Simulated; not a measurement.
Input:

Input:
```yaml
crystal:
  lattice:
    - [3.088812558, 0.0, 0.0]
    - [-1.544406279, 2.6749901427, 0.0]
    - [0.0, 0.0, 4.9431066357]
  atoms:
    - { symbol: Al, position: [0.6666666667, 0.3333333333, 0.0035933044] }
    - { symbol: Al, position: [0.3333333333, 0.6666666667, 0.5035933044] }
    - { symbol: N, position: [0.6666666667, 0.3333333333, 0.6216066956] }
    - { symbol: N, position: [0.3333333333, 0.6666666667, 0.1216066956] }
kpoints:
  mp_grid: { grid: [10, 10, 6] }
  band_path:
    path:
      - [[0.0, 0.0, 0.0], [0.5, 0.0, 0.0], [0.3333333333, 0.3333333333, 0.0], [0.0, 0.0, 0.0], [0.0, 0.0, 0.5], [0.5, 0.0, 0.5], [0.3333333333, 0.3333333333, 0.5], [0.0, 0.0, 0.5]]  # Γ-M-K-Γ-A-L-H-A
      - [[0.5, 0.0, 0.5], [0.5, 0.0, 0.0]]  # L-M
      - [[0.3333333333, 0.3333333333, 0.5], [0.3333333333, 0.3333333333, 0.0]]  # H-K
      - [VBM, CBM]
    npoints: 12
basis: { xc_grid: 2 }
hamiltonian:
  xc: lda
  pseudopotentials: { kind: paw }
scf:
  n_extra_bands: 8
  convergence: { dr2_threshold: 0.0000000001 }
  occupations: { method: fixed }
checkpoint: { write: static.run }
output:
  forces: true
  stress: true
  eigenvalues: true
  cutoff_correction: 700 eV
  dos:
    e_range: [-15.0, 12.0]
    de: 0.05
    nscf_kmesh: { grid: [16, 16, 9] }
    projected: { site_lists: { cell: [Al, N] } }
```

Output (shortened):

```
Pseudopotential: Al, paw, valence charge 3
Pseudopotential: N, paw, valence charge 5
Functional definition: SPW92
Crystal: 4 atoms, lattice volume = 40.843 Å³
Basis set: ecut = 420 eV, 785 PW (Γ), exchange–correlation on 48×48×72 points (8 copies of the dense FFT grid, shifted against one another)
Bands: 16, of which v1, the nominal top of the filled ones, is band 8 counted from 1 (7 counted from 0)
Symmetry: 12 space group operations
Space group: P63mc (ITA 186), of the structure as read, at distance tolerance 3.4e-5 Å
k-points: 56 of 600 (time reversal used)
SCF iter   1: F=—  HF=-1779.727179 eV  |F-HF|=—  |Δ(HF+E_count)|=         —  Δρ=9.42e-3  dr2=4.12e-2  ethr=1.77e-3  ⟨swp⟩=4.5  Hψ=4335  notcnv=0  defer=264
preconditioner: auto → none
SCF iter   2: F=—  HF=-1779.716320 eV  |F-HF|=—  |Δ(HF+E_count)|=   1.09e-2  Δρ=5.00e-3  dr2=5.67e-3  ethr=2.57e-4  ⟨swp⟩=2.7  Hψ=1794  notcnv=0  defer=336
SCF iter   3: F=—  HF=-1779.714458 eV  |F-HF|=—  |Δ(HF+E_count)|=   1.86e-3  Δρ=1.50e-3  dr2=3.91e-4  ethr=3.54e-5  ⟨swp⟩=2.4  Hψ=1223  notcnv=0  defer=329
SCF iter   4: F=—  HF=-1779.714269 eV  |F-HF|=—  |Δ(HF+E_count)|=   1.89e-4  Δρ=1.21e-4  dr2=2.30e-6  ethr=2.44e-6  ⟨swp⟩=2.5  Hψ=1184  notcnv=0  defer=325
SCF iter   5: F=—  HF=-1779.714267 eV  |F-HF|=—  |Δ(HF+E_count)|=   2.26e-6  Δρ=6.79e-6  dr2=6.29e-9  ethr=1.44e-8  ⟨swp⟩=2.4  Hψ=1180  notcnv=0  defer=149
SCF iter   6: F=—  HF=-1779.714268 eV  |F-HF|=—  |Δ(HF+E_count)|=   1.38e-6  Δρ=4.09e-7  dr2=3.56e-11  ethr=1.00e-12  ⟨swp⟩=7.8  Hψ=5612  notcnv=0
SCF iter   7: F=-1779.714268 eV  HF=-1779.714268 eV  |F-HF|=2.27e-13  |Δ(HF+E_count)|=  3.18e-12  Δρ=5.01e-8  dr2=6.72e-13  ethr=1.00e-12  ⟨swp⟩=2.0  Hψ=2315  notcnv=0
SCF 1 converged in 7 iterations: F = -1779.714268 eV  dr2 = 6.72e-13
NSCF: frozen V_eff on 28 k-points
NSCF: frozen V_eff on 28 k-points
NSCF: frozen V_eff on 28 k-points
NSCF: frozen V_eff on 28 k-points
NSCF: frozen V_eff on 7 k-points
NSCF: frozen V_eff on 3 k-points
NSCF: frozen V_eff on 3 k-points
NSCF: frozen V_eff on 3 k-points
NSCF: frozen V_eff on 3 k-points
NSCF: frozen V_eff on 3 k-points
NSCF: frozen V_eff on 124 k-points
NSCF: frozen V_eff on 150 k-points
SCF converged after 7 iterations
Free energy (F): -1779.714268 eV
Harris-Foulkes:  -1779.714268 eV  (|F-HF|=2.27e-13)
Internal energy: -1779.714268 eV  (E = F + TS)
E sigma→0 (E₀):  -1779.714268 eV
Estimated correction to a cutoff of 700 eV: -0.015020 eV
Fermi energy:    7.102161 eV
--- Per-component energies (eV) ---
  E_band       = 29.473066
  E_kinetic    = 319.538211
  E_local      = -445.260377  (includes V_loc(G=0)·N_el)
  E_nonlocal   = 115.278105
  E_hartree    = 152.625625
  E_xc         = -201.677754
  E_vxc        = -215.783481  (∫ρ·V_xc dr)
  E_paw        = -1124.219432  (= ΣΔE_a)
  E_vpaw       = -49.550830  (= ΣTr[D̂ρ^β])
  E_aug_tail   = 0.000182  (compensation charges beyond the density's cutoff)
  E_ewald      = -596.270349
  E_core_change = 0.271521  (= ΣΔE_core)
  E_smearing   =  0.000000  (= −TS)
  E_closure    = 0.000000  (closes the sum)
  Σ components = -1779.714268   (vs F -1779.714268, Δ=0.00e0)
  [band-id]    e_kinetic+e_local+e_nonlocal+2·e_hartree+e_vxc+e_vpaw+e_augmentation_tail = 29.473061   (vs E_band 29.473066, Δ=-5.40e-6)
--- Forces (eV/Å), atoms counted from 1 ---
  atom   1  Al     0.00000000     0.00000000     0.00037228
  atom   2  Al     0.00000000     0.00000000     0.00037228
  atom   3  N      0.00000000     0.00000000    -0.00037166
  atom   4  N      0.00000000     0.00000000    -0.00037166
  max |Σ_I F_I| component: 1.24e-6 eV/Å
--- Stress (GPa, compression-positive) ---
       -0.009178       0.000000       0.000000
        0.000000      -0.009178       0.000000
        0.000000       0.000000       0.007864
  P = ⅓ Tr σ = -0.0035 GPa (-0.035 kbar)
--- Band table (eV; the first three rows and the last of 56) ---
  k-point 0: bands = ["-8.0627", "-5.7758", "0.9637", "6.2150", "6.2150", "6.8737", "6.8737", "7.1022", "11.5185", "13.8378", "17.7586", "18.2123", "18.2123", "20.2364", "20.2364", "20.2366"]
  k-point 1: bands = ["-7.9514", "-6.0029", "1.3564", "6.2567", "6.2567", "6.5047", "6.8269", "6.8269", "11.9955", "13.9121", "17.5793", "18.1803", "18.1803", "19.4219", "19.8377", "19.8377"]
  k-point 2: bands = ["-7.6283", "-6.5356", "2.3744", "5.2046", "6.3717", "6.3717", "6.7012", "6.7012", "12.9247", "13.9975", "17.2852", "18.2322", "18.2322", "18.2534", "19.1186", "19.1186"]
  k-point 55: bands = ["-5.3871", "-5.3871", "2.0687", "2.0687", "3.3403", "3.3403", "6.2665", "6.2665", "14.1391", "14.1391", "15.3280", "15.3280", "19.0268", "19.0268", "20.7042", "20.7042"]
```

Cost: roughly 16 core-seconds on shared cores.

Space group P6_3mc (wurtzite). Symmetry was held in the LDA relaxation; phonons on a q-mesh show no instability.

Potentials: the later of the program's two PAW sets.

The program is a plane-wave DFT code.
